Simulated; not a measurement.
**E(q) of VOs (P-6m2)**

The geometry is a structure from the Materials Project, held fixed and not relaxed.

Common settings: PBE, 12×12×6 k mesh, Fermi–Dirac smearing of 0.08 eV. PAW means the program on its default frozen-core files; LAPW is all-electron LAPW. Site moments are integrated in spheres about the atoms, whose radii differ between the methods.

The first input and its command:

```yaml
crystal:
  lattice:
    - [2.763412006, 0.0, 0.0]
    - [-1.381706003, 2.3931849983, 0.0]
    - [0.0, 0.0, 4.258021]
  atoms:
    - { symbol: V, position: [0.6666666667, 0.3333333333, 0.0], spin: 0.4, spin_axis: [1.0, 0.0, 0.0] }
    - { symbol: Os, position: [0.0, 0.0, 0.5] }
magnetization:
  noncollinear: true
  spin_spiral: { q: [0.0, 0.0, 0.0] }
kpoints:
  mp_grid: { grid: [12, 12, 6] }
scf:
  occupations: { method: fermi_dirac, width: 0.08 }
  lower_state_search: "off"
hamiltonian:
  xc: pbe
  pseudopotentials: { kind: paw }
output:
  eigenvalues: false
```

Command: `dft run input.yaml --threads 2 --pin off --max-ram 5120MiB --backend cpu --events-out ev --progress --plain --runs-dir out`

The input for «spiral at 0.167 of the way from Γ to M» by LAPW differs from it in these lines, output keys apart:

```diff
-  spin_spiral: { q: [0.0, 0.0, 0.0] }
+  spin_spiral: { q: [0.0833333333, 0.0, 0.0] }
-  mp_grid: { grid: [12, 12, 6] }
+  mp_grid: { grid: [12, 12, 6], shift: [0.5, 0.0, 0.0] }
-  pseudopotentials: { kind: paw }
+  pseudopotentials: { kind: all_electron, lapw: { basis_error: 0.001 } }
```

Flat spirals without spin–orbit coupling: moments start in the xy plane and turn about z by q·R from cell to cell, and their directions inside a cell are free. q runs from Γ to M = (0.500, 0.000, 0.000) in reciprocal cell vectors. Energies count from each method's run at q = 0. Each q is a vector of the k mesh, and the mesh is shifted by q/2 where needed, so that both spin components are sampled on the same points as at q = 0. In the program a GGA is taken by the program's default for non-collinear spins.

Question: Where along the line is the energy lowest?

Answer: q = 0 is the lowest point, but the next lies within 2.0 meV per cell, which this mesh may not resolve.
| fraction of Γ–M | |q| (1/Å) | ΔF PAW (meV/cell) | ΔF LAPW (meV/cell) | largest moment, PAW (μB) |
| --- | --- | --- | --- | --- |
| 0.000 | 0.000 | 0.0 | 0.0 | 0.41 |
| 0.167 | 0.219 | +1.1 | +1.1 | 0.30 |
| 0.333 | 0.438 | +1.4 | – | 0.00 |
| 0.500 | 0.656 | +1.4 | – | 0.00 |
| 0.667 | 0.875 | +1.4 | – | 0.00 |
| 0.833 | 1.094 | +1.4 | +1.5 | 0.00 |
| 1.000 | 1.313 | +1.4 | – | 0.00 |

The runs typed with the search for lower states off end where their start leads. Spin–orbit coupling is left out although heavy atoms are present. These are results for the start and cell typed. The real compound can order otherwise, in a larger cell, or not at all, since semilocal functionals without spin fluctuations often overstate magnetism; near a collapse of the moment, mesh and smearing move it by tens of per cent.

Timing: 10 timed runs behind this (inputs of 2 atoms) needed 33 s to 12 min of wall time each (median 82 s), on 2 threads of Arm Neoverse V2. The hosts were shared with other jobs. The program was a development build.
